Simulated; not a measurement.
Sr$_{4}$P$_{2}$O:
Space group I4/mmm (No. 139); a = 4.7602 Å, b = 4.7602 Å, c = 15.8188 Å, α = 90.00°, β = 90.00°, γ = 90.00°

```json
[
 {"atom": "Sr", "site": "4e", "symmetry": "4mm", "x": "0.0000", "y": "0.0000", "z": "0.3249"},
 {"atom": "Sr", "site": "4c", "symmetry": "mmm.", "x": "0.0000", "y": "0.5000", "z": "0.0000"},
 {"atom": "P", "site": "4e", "symmetry": "4mm", "x": "0.0000", "y": "0.0000", "z": "0.1350"},
 {"atom": "O", "site": "2b", "symmetry": "4/mmm", "x": "0.0000", "y": "0.0000", "z": "0.5000"}
]
```
(The calculation used a cell of 7 atoms; values per cell refer to that cell.)

Relaxed at zero pressure with plane-wave PAW PBEsol.

Task: The volume is raised by 3 % and shape and atoms relax at that volume. What pressure results, and how do the axes share the change?

Result: -1.5 GPa; a 1.0 %, b 1.0 %, c 1.0 %; the energy rises by 4 meV/atom.

Task: The gap sampled on the k-mesh is 1.10 eV before. And after?

Result: 1.14 eV.

Task: Give the new structure.

Result: 
Space group I4/mmm (No. 139); a = 4.8063 Å, b = 4.8063 Å, c = 15.9822 Å, α = 90.00°, β = 90.00°, γ = 90.00°

| atom | site | symmetry | x | y | z |
|---|---|---|---|---|---|
| Sr | 4e | 4mm | 0.0000 | 0.0000 | 0.3248 |
| Sr | 4c | mmm. | 0.0000 | 0.5000 | 0.0000 |
| P | 4e | 4mm | 0.0000 | 0.0000 | 0.1348 |
| O | 2b | 4/mmm | 0.0000 | 0.0000 | 0.5000 |

The phase is kept; no other phase was compared at this pressure.

The first step of the workflow began from a Materials Project structure, measured or hypothetical; the Crystallography Open Database copy checked does not list it. Whether it is the stable phase at ambient conditions was not checked. Symmetry was held in the PBEsol relaxation; whether a distortion lowers the energy is not shown. Spin–orbit coupling is left out wherever it is not named.

Potentials: the earlier of the program's two PAW sets. The files were generated under PBE; for other functionals the program regenerates the frozen cores, and for LDA and PBEsol the local potential too.
